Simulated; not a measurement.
Level of theory: DFT PBE, scalar-relativistic, plane waves, PAW, and for the lanthanide a 4f-in-core norm-conserving potential. Settings: cutoff 690 eV, Γ-centred meshes spaced at most about 0.3 Å⁻¹, and about 0.25 Å⁻¹ or finer for metals (2π included), Gaussian smearing. No spin polarisation.

Each guess is relaxed in cell and atoms at zero pressure, on a coarse mesh first where it starts far from rest and then on a converged one. The steps can't lower the symmetry of the start, but it can rise. Energies are static (0 K, no zero-point motion).

Two unrelaxed guesses for TbSnC:

Guess 1.

Space group Cmmm (No. 65). a = 4.678 Å, b = 7.804 Å, c = 4.254 Å, α = 90.00°, β = 90.00°, γ = 90.00°
```csv
atom,site,symmetry,x,y,z
Tb,2b,mmm,0.5000,0.0000,0.0000
Sn,2d,mmm,0.0000,0.0000,0.5000
C,2a,mmm,0.0000,0.0000,0.0000
```

Guess 2.

Space group P4/nmm:1 (No. 129). a = 4.396 Å, b = 4.396 Å, c = 6.248 Å, α = 90.00°, β = 90.00°, γ = 90.00°
| atom | site | symmetry | x | y | z |
| --- | --- | --- | --- | --- | --- |
| Tb | 2c | 4mm | 0.5000 | 0.0000 | 0.7115 |
| Sn | 2a | -4m2 | 0.5000 | 0.5000 | 0.0000 |
| C | 2b | -4m2 | 0.0000 | 0.0000 | 0.5000 |

Task: Where do they end, and which end is lower?

Result: Both fall into one structure. Guess 1: Cmmm at 25.9 Å³/atom → P4/mmm at 19.7 Å³/atom; Guess 2: P4/nmm at 20.1 Å³/atom → P4/mmm at 19.7 Å³/atom. Conventional cell: a = 3.594 Å, c = 4.577 Å. Tb has 4 C at 2.54 Å, 8 Sn at 3.42 Å and 4 Tb at 3.59 Å; Sn has 2 C at 2.29 Å, 8 Tb at 3.42 Å and 4 Sn at 3.59 Å; C has 2 Sn at 2.29 Å and 4 Tb at 2.54 Å.

```cif
data_structure
_symmetry_space_group_name_H-M 'P4/mmm'
_symmetry_Int_Tables_number 123
_cell_length_a 3.5943
_cell_length_b 3.5943
_cell_length_c 4.5774
_cell_angle_alpha 90.000
_cell_angle_beta 90.000
_cell_angle_gamma 90.000
_cell_volume 59.14
loop_
_atom_site_label
_atom_site_type_symbol
_atom_site_symmetry_multiplicity
_atom_site_Wyckoff_symbol
_atom_site_fract_x
_atom_site_fract_y
_atom_site_fract_z
_atom_site_occupancy
Tb1 Tb 1 d 0.50000 0.50000 0.50000 1
Sn1 Sn 1 a 0.00000 0.00000 0.00000 1
C1 C 1 b 0.00000 0.00000 0.50000 1
```

Ends held by symmetry can be saddle points. An odd number of valence electrons (the lanthanide is held trivalent, its 4f shell in the core) allows no gap without spin; another valence of the lanthanide, a larger cell or a magnetic state could open one.

The lanthanide is trivalent by construction, without f bands, f moments or other valences.
